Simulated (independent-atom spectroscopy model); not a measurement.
# Angle-resolved photoemission from 1.4 nm Bi₂Se₃ on SiC

Model calculation of the angle-resolved photoelectron peak ratio of a uniform film on a substrate, with effective attenuation lengths from TPP-2M inelastic mean free paths (nominal band gaps) corrected for elastic scattering by the single-scattering albedo, Dirac-Hartree-Slater cross sections, magic-angle geometry in the dipole approximation. Angles are from the surface normal. Film Bi₂Se₃ (6.65 g/cm³) on SiC (3.21 g/cm³), photon energy 1486.7 eV, peaks Bi 4f7/2 (film) and C 1s (substrate).

Attenuation lengths: 2.26 nm for the film peak in the film, 2.08 nm for the substrate peak in the film and 2.32 nm in the substrate.

The ratio is R = R∞·[1 − exp(−d/(L_f cos θ))]/exp(−d/(L_s cos θ)), with L_f and L_s the first two lengths and R∞ = 3.427 the ratio of the bulk signals, which holds the third.

| emission angle (°) | film/substrate ratio |
| --- | --- |
| 0 | 3.10 |
| 10 | 3.17 |
| 20 | 3.38 |
| 30 | 3.81 |
| 40 | 4.57 |
| 45 | 5.18 |
| 50 | 6.03 |
| 55 | 7.31 |
